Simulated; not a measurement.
**NaYF4: a ladder of calculations**

Cell of run 1: a Materials Project structure (computed, not necessarily an observed phase), taken as it stands.

```cif
data_structure
_symmetry_space_group_name_H-M 'P 1'
_symmetry_Int_Tables_number 1
_cell_length_a 5.9464
_cell_length_b 6.8929
_cell_length_c 6.8983
_cell_angle_alpha 61.410
_cell_angle_beta 64.532
_cell_angle_gamma 64.487
_cell_volume 214.93
loop_
_atom_site_label
_atom_site_type_symbol
_atom_site_fract_x
_atom_site_fract_y
_atom_site_fract_z
_atom_site_occupancy
Na1 Na 0.66493 0.97919 0.67247 1
Na2 Na 0.66551 0.50040 0.18293 1
Na3 Na 0.33123 0.92294 0.41199 1
Y4 Y 0.99761 0.99684 0.00551 1
Y5 Y 0.00257 0.49749 0.50021 1
Y6 Y 0.33536 0.41824 0.91214 1
F7 F 0.04177 0.77570 0.81909 1
F8 F 0.05153 0.31785 0.27338 1
F9 F 0.36270 0.50547 0.53757 1
F10 F 0.36069 0.04166 0.00544 1
F11 F 0.59487 0.65987 0.69951 1
F12 F 0.59317 0.20390 0.15797 1
F13 F 0.75480 0.23359 0.73445 1
F14 F 0.75750 0.74130 0.24709 1
F15 F 0.25315 0.12500 0.63338 1
F16 F 0.27565 0.62879 0.12686 1
F17 F 0.97915 0.87850 0.38357 1
F18 F 0.97782 0.38427 0.88543 1
```

Sites (sets of like atoms) are named by element and the number of their first atom in this list.

All runs are DFT with the program (plane waves and PAW, scalar-relativistic unless spin–orbit coupling is named, Γ-centred meshes, Fermi–Dirac smearing where given) in this cell.

Run 1: PBE, atoms as given; 420 eV, 4×4×4 k-points, smearing 0.02 eV.
Run 2: r2SCAN, atoms as given; 500 eV, 4×4×4 k-points, smearing 0.02 eV.
Run 3: PBE, gradients read without the response of the cores, atoms as given; 420 eV, 4×4×4 k-points, smearing 0.02 eV.

```
run  F7 V_zz (η)  F9 V_zz (η)  F11 V_zz (η)
  1  3.09 (0.93)  3.08 (0.85)   3.19 (0.90)
  2  2.91 (0.91)  2.90 (0.81)   3.01 (0.87)
  3            ?            ?             ?
```

V_zz in 10²¹ V/m²; 3 of the 18 sets of like atoms are followed.

(1) Estimate the row of run 3.

Answers

(1) F7: 3.16 (0.93); F9: 3.15 (0.85); F11: 3.26 (0.90). It lies nearest to run 1, from whose tensors on these sites it differs by 0.07 at most (largest principal value of the difference, on F11). Taken one at a time, the functional (r2SCAN with its higher cutoff) moves the tensors on these sites by up to 0.22 (largest principal value of the change, on F9), the response of the cores by 0.07 (F11).

Without spin–orbit coupling (the program notes it for Y) the gradients can shift by some per cent, and by up to a factor of two, as the program warns.

Time and hardware: 3 timed runs behind this (inputs of 18 atoms) took 44 to 84 s of wall time each, on one thread of Intel Xeon 6975P-C (Granite Rapids). Launch command: `dft run input.yaml --threads 1 --pin off --max-ram 2560MiB --backend cpu --events-out ev --progress --plain --runs-dir out`. The hosts were shared with other jobs. The program was a development build.
